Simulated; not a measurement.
ZnS:
```xyz
16
Lattice="3.8472 0.0000 0.0000 -1.9236 3.3318 0.0000 0.0000 0.0000 25.1810" Properties=species:S:1:pos:R:3 pbc="T T T"
Zn     0.0000     2.2212     3.1485
Zn     0.0000     0.0000     0.0055
Zn     1.9236     1.1106    15.7349
Zn     1.9236     1.1106    22.0390
Zn     0.0000     0.0000    18.8873
Zn     0.0000     2.2212     9.4446
Zn     0.0000     0.0000    12.5872
Zn     1.9236     1.1106     6.2966
S      1.9236     1.1106     8.6579
S      1.9236     1.1106    24.4004
S      0.0000     2.2212     5.5059
S      0.0000     0.0000    14.9450
S      0.0000     0.0000     2.3631
S      0.0000     0.0000    21.2482
S      0.0000     2.2212    11.8017
S      1.9236     1.1106    18.0967
```

Relaxed with PBE. Special points in fractions of this cell's reciprocal vectors: Γ (0.000, 0.000, 0.000); M (0.500, 0.000, 0.000); K (0.333, 0.333, 0.000); A (0.000, 0.000, 0.500); L (0.500, 0.000, 0.500); H (0.333, 0.333, 0.500).

**Question.** List the band energies nearest the valence-band maximum at these points for the unnamed program at the PBE level (PAW).

**Answer.** In eV from the valence-band maximum; about four levels below and three above (degenerate sets whole), none deeper than 8.9 eV; points with the same levels are listed once.

```
k                          below           above
-  -----------------------------  --------------
Γ    -0.13 -0.13 -0.04 0.00 0.00  2.04 2.86 2.95
M        -1.14 -1.06 -1.06 -0.84  3.38 3.40 3.58
K        -1.59 -1.46 -1.46 -1.41  4.40 4.56 4.58
A        -0.04 -0.04 -0.03 -0.03  2.33 2.37 3.12
L  -1.29 -1.29 -1.05 -0.90 -0.90  3.32 3.41 3.58
H        -1.70 -1.47 -1.41 -1.38  4.42 4.43 4.52
```

Space group P3m1. The first step of the workflow began from a Materials Project structure, measured or hypothetical; the Crystallography Open Database files this formula in space group No. 156, but the cells were not matched. It is not the phase usual at ambient conditions (space group No. 186, 216). Symmetry was held in the PBE relaxation; whether a distortion lowers the energy is not shown.

Potentials: the later of the program's two PAW sets.
